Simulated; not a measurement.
LaN (rock salt), relaxed with PBE (plane waves, PAW): a = b = c = 5.311 Å, α = β = γ = 90.00°.

| Quantity | Value |
|---|---|
| gap (eV) | none |
| ΔH_f (eV/atom) | -1.26 |
| B₀ by P(V) fit (GPa) | 121 |

Problem. The same phase is relaxed and computed with r²SCAN in the same code. What are the cell and these values now?

Solution. a = b = c = 5.305 Å, α = β = γ = 90.00°.

gap (eV): 0.20
ΔH_f (eV/atom): -1.51
B₀ by P(V) fit (GPa): 130

Standing as an ambient phase not checked: LaN, rock salt. All cells were relaxed under the symmetry of their starts (and spin orders); stability against distortions was not tested throughout. Scalar-relativistic: spin–orbit coupling is off unless named, which matters more the heavier the elements.

Potentials: the later of the program's two PAW sets.

The program is a plane-wave DFT code.

Formation energies count from the lowest solids of the elements computed at the same level, not from gases.
